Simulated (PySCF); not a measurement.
## O3Re+ (SMILES [O]=[Re+](=[O])=[O]): values from several kinds of calculation

```csv
quantity,value,level,conditions
highest occupied level,-16.34 eV,"B3LYP/def2-TZVPD, PySCF",[1]
highest occupied level,-14.96 eV,"PBE/def2-TZVPD, PySCF",[1]
mean static polarisability,37.0 bohr³,"B3LYP/def2-TZVPD, PySCF",[1]
mean static polarisability,37.2 bohr³,"PBE/def2-TZVPD, PySCF",[1]
orbital gap,3.76 eV,"B3LYP/def2-TZVPD, PySCF",[1]
orbital gap,2.04 eV,"PBE/def2-TZVPD, PySCF",[1]
```

[1] gas phase, geometry PBE0-D3(BJ)/def2-TZVP.

Levels differ between rows, so values are not all on one footing.
